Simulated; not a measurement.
Q: Each is relaxed and computed with DFT-PBE with PAW potentials. Which is the only one with a gap?
A) GaSb, P6_222 (Ga on 3d, Sb on 3c)
B) BiB, P6_222 (B on 3d, Bi on 3c)
C) InSb, P6_222 (In on 3c, Sb on 3d)
D) ZnO, P6_222 (Zn on 3d, O on 3c)

A: D, ZnO, P6_222 (Zn on 3d, O on 3c). ZnO: gap 0.30 eV (indirect); BiB: metal; GaSb: metal; InSb: metal. Constructed cells (a structure type filled with these elements, in neither database checked): BiB, P6_222 (B on 3d, Bi on 3c); GaSb, P6_222 (Ga on 3d, Sb on 3c). Typed or built starts, not in the databases checked: ZnO, P6_222 (Zn on 3d, O on 3c); InSb, P6_222 (In on 3c, Sb on 3d). Not the usual ambient phase: ZnO, P6_222 (Zn on 3d, O on 3c); GaSb, P6_222 (Ga on 3d, Sb on 3c); InSb, P6_222 (In on 3c, Sb on 3d). All cells were relaxed under the symmetry of their starts (and spin orders); stability against distortions was not tested throughout. Scalar-relativistic: spin–orbit coupling is off unless named, which matters more the heavier the elements.

Potentials: the later of the program's two PAW sets.
